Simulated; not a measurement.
Cs$_{3}$CoF$_{6}$ in space group Fm-3m (No. 225; Cs on 8c, Cs on 4b, Co on 4a, F on 24e) at seven volumes, plane-wave PAW r²SCAN, not spin-polarised (low-spin Co³⁺), atoms relaxed at each in a fixed cubic cell. One row is withheld.

```json
[
 {"V (Å³/atom)": "18.100", "P (GPa)": "4.71", "gap on the k-mesh (eV)": "2.80"},
 {"V (Å³/atom)": "18.697", "P (GPa)": "2.83", "gap on the k-mesh (eV)": "2.76"},
 {"V (Å³/atom)": "19.294", "P (GPa)": "?", "gap on the k-mesh (eV)": "?"},
 {"V (Å³/atom)": "19.890", "P (GPa)": "0.01", "gap on the k-mesh (eV)": "2.71"},
 {"V (Å³/atom)": "20.487", "P (GPa)": "-1.03", "gap on the k-mesh (eV)": "2.68"},
 {"V (Å³/atom)": "21.084", "P (GPa)": "-1.87", "gap on the k-mesh (eV)": "2.67"},
 {"V (Å³/atom)": "21.681", "P (GPa)": "-2.57", "gap on the k-mesh (eV)": "2.65"}
]
```

Question: Fit the shown pressures and predict the withheld one.

Answer: P = (3/2)B₀(x^(7/2) − x^(5/2))[1 + (3/4)(B′ − 4)(x − 1)] with x = (V₀/V)^(2/3). Least squares on the six rows gives V₀ = 19.897 Å³/atom, B₀ = 38.1 GPa, B′ = 5.65. At V = 19.294, x = 1.0207 and P = 1.28 GPa. The run itself gave 1.27 GPa.

Question: Do the same for the gap.

Answer: A parabola in y = ln(V/V₀) gives E_g = 2.71 + (-0.8)y + (2)y² eV; at y = -0.0308 that is 2.73 eV. The run gave 2.73 eV.

The workflow started from a Materials Project entry (that database holds measured and hypothetical structures alike); the Crystallography Open Database copy checked does not list it. Its standing as an ambient phase is unchecked. The cell was relaxed with r²SCAN under the symmetry of its start; its stability against distortions is not shown here. The run is not spin-polarised, which forces Co³⁺ (d⁶) into the closed-shell low-spin state. Octahedral CoF₆³⁻ is normally high-spin, so the volume, bulk modulus and gap here belong to the low-spin state and not to the expected magnetic ground state. No Hubbard U is applied. Spin–orbit coupling is left out wherever it is not named.

Potentials: the later of the program's two PAW sets.
